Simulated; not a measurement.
TiC (rock salt), relaxed and computed with several functionals (plane waves, PAW).

```json
[
 {"functional": "r²SCAN", "a (Å)": "___", "ΔH_f (eV/atom)": "___", "B₀ by P(V) fit (GPa)": "___"},
 {"functional": "PBE", "a (Å)": "4.332", "ΔH_f (eV/atom)": "-0.83", "B₀ by P(V) fit (GPa)": "250"},
 {"functional": "LDA", "a (Å)": "4.261", "ΔH_f (eV/atom)": "-0.93", "B₀ by P(V) fit (GPa)": "282"}
]
```

**Question.** Complete the blanks.

**Answer.** 
- r²SCAN, a (Å): 4.329
- r²SCAN, ΔH_f (eV/atom): -0.98
- r²SCAN, B₀ by P(V) fit (GPa): 262

All cells were relaxed under the symmetry of their starts (and spin orders); stability against distortions was not tested throughout. Named crystals with no word on spin ran without spin polarisation.

Potentials: the earlier of the program's two PAW sets. The files were generated under PBE; for other functionals the program regenerates the frozen cores, and for LDA and PBEsol the local potential too.

The program is a plane-wave DFT code.

Formation energies count from the lowest solids of the elements computed at the same level, not from gases.
